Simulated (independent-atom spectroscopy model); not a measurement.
**Angle-resolved photoemission from 2.3 nm Ir on GaN**

Model calculation of the angle-resolved photoelectron peak ratio of a uniform film on a substrate, with effective attenuation lengths from TPP-2M inelastic mean free paths (nominal band gaps) corrected for elastic scattering by the single-scattering albedo, Dirac-Hartree-Slater cross sections, magic-angle geometry in the dipole approximation. Angles are from the surface normal. Film Ir (20.73 g/cm³) on GaN (6.15 g/cm³), photon energy 1486.7 eV, peaks Ir 4d5/2 (film) and Ga 2p3/2 (substrate).

Attenuation lengths: 1.06 nm for the film peak in the film, 0.507 nm for the substrate peak in the film and 0.707 nm in the substrate.

The ratio is R = R∞·[1 − exp(−d/(L_f cos θ))]/exp(−d/(L_s cos θ)), with L_f and L_s the first two lengths and R∞ = 1.118 the ratio of the bulk signals, which holds the third.

```csv
emission angle (°),film/substrate ratio
0,92.4
10,99.6
20,126
30,193
```
